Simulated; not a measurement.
## YbAs: frozen-core PAW against all-electron methods

```xyz
2
Lattice="0.0000 3.0309 2.8956 3.0309 0.0000 2.8956 3.0309 3.0309 0.0000" Properties=species:S:1:pos:R:3 pbc="T T T"
Yb    3.0309    3.0309    2.8956
As    0.0000    0.0000    0.0000
```

Atom numbers follow the list: Yb1, As2.

The cell is the one relaxed in the Materials Project (mp-600), not relaxed further here; entries there can be hypothetical. The listed cell was then made from it by scaling, straining or moving an atom.

Semilocal functionals without a Hubbard term describe localised f shells poorly; where the shell is localised, the real material differs.

No spin–orbit coupling, which matters for the heavy atoms here.

Levels of theory: DFT, r2SCAN, PAW with the program's default frozen-core files, scalar-relativistic; DFT, r2SCAN, all-electron PAW with datasets made for the crystal, scalar-relativistic; DFT, r2SCAN, all-electron LAPW, scalar-relativistic.

For PAW: a Γ-centred 11×11×11 k mesh, Fermi–Dirac smearing of 0.05 eV, cutoff 500 eV, no spin polarisation; the PAW files were made with PBE, and the program remakes their frozen cores for this functional. The crystal-made all-electron datasets (AE datasets) take a cutoff of 300 eV at this cell. LAPW targets a basis error of 1 meV/atom. The runs share mesh, smearing and spin set-up. Plane-wave (PAW) pressures include the program's estimate of the Pulay term.

Stress and pressure are positive in compression.

The change that made this cell: z strained by -3 % at fixed volume.

Spin–orbit coupling is left out, which moves gradients at and beside heavy atoms by some per cent and at worst by a factor of two.

In a metal, gradients converge slowly with the k mesh: the values move by tens of per cent from one mesh to another, at times in sign, so only the comparison on one mesh counts.

```
                             quantity    PAW  AE datasets   LAPW
                       pressure (GPa)  -4.99        -4.99  -4.99
                      stress xx (GPa)  -6.37        -6.37  -6.37
                      stress zz (GPa)  -2.21        -2.22  -2.22
field gradient Vzz at Yb1 (10²¹ V/m²)  -4.94        -5.01      –
field gradient Vzz at As2 (10²¹ V/m²)  -2.26        -2.26      –
```

Cost: 3 timed runs behind this (inputs of 2 atoms) took 15 to 36 s of wall time each, on one thread of AMD EPYC 9R45 (Zen 5). Launch command: `dft run input.yaml --threads 1 --pin off --max-ram 3072MiB --backend cpu --events-out ev --progress --plain --runs-dir out`. The hosts were shared with other jobs. The program was a development build.
